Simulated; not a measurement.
**AcC in the PtS-type structure**

Computed with an electronic-structure code (plane waves, PAW, 600 eV cutoff): PBEsol, scalar-relativistic, no spin polarisation, Γ-centred 8×8×6 mesh, 0.05 eV Gaussian smearing. The datasets are the program's generated set soft_2.

```
Ac C
1.0
     3.95963    0.00000    0.00000
     0.00000    3.95963    0.00000
     0.00000    0.00000    6.75556
Ac C
2 2
Direct
  0.00000 0.50000 0.00000
  0.50000 0.00000 0.50000
  0.00000 0.00000 0.25000
  0.00000 0.00000 0.75000
```

The structure was built from a prototype; whether the compound forms in it isn't claimed.

The run above is the reference. The same cell was run again with other input settings; several of them aren't fit for production, so the rows show the settings' effect and aren't properties of the material.

```tsv
keys changed	outcome	ΔE (meV/atom)	P (GPa)	gap on the mesh (eV)	cell moment (μB)	largest force component (eV/Å)	SCF iterations	rough core-seconds	new warnings
none (reference)	converged	0.0	-0.1	metal	–	0.000	–	–	–
hamiltonian.hubbard: {"sites": [{"species": "Ac", "l": "f", "u_eff": 8.0}], "double_counting": "fll"}	converged	–	4.9	metal	–	0.000	8	23	filled band counts differ across k points
basis.ecutwfc: 600 → "25.7 Ry"; scf.algorithm: "direct_min"; scf.occupations.method: "gaussian" → "fermi_dirac"; scf.occupations.width: 0.05 → 0.3	converged	316.3	0.4	metal	–	0.000	8	70	bands taken in; cutoff below recommended
basis.ecutrho_ratio: 5 → 4	converged	-0.1	-0.1	metal	–	0.000	9	21	cutoff below recommended
scf.convergence.dr2_threshold: 1e-08; basis.xc_grid: 4	converged	0.0	-0.1	metal	–	0.000	10	21	stress scf threshold loose
```

ΔE is the energy with the smearing extrapolated to zero. It is left out where the change alters the Hamiltonian or the spin treatment. The varied runs start from atomic densities (corrected by the program's trained start where that serves), with the default search for lower states unless a row changes it.

Task: What happens with these changes: basis.ecutwfc: 600 → "250 eV"?

Result: outcome converged, ΔE (meV/atom) 8823.3, P (GPa) 0.6, gap on the mesh (eV) metal, largest force component (eV/Å) 0.000, SCF iterations 9, rough core-seconds 7, new warnings cutoff below recommended.

1 further run (cut off, refused for memory, with changed atoms or starts, or in doubt) is left out.

Of the reference: For elements this heavy, spin–orbit coupling would shift levels and gaps; it isn't included here.
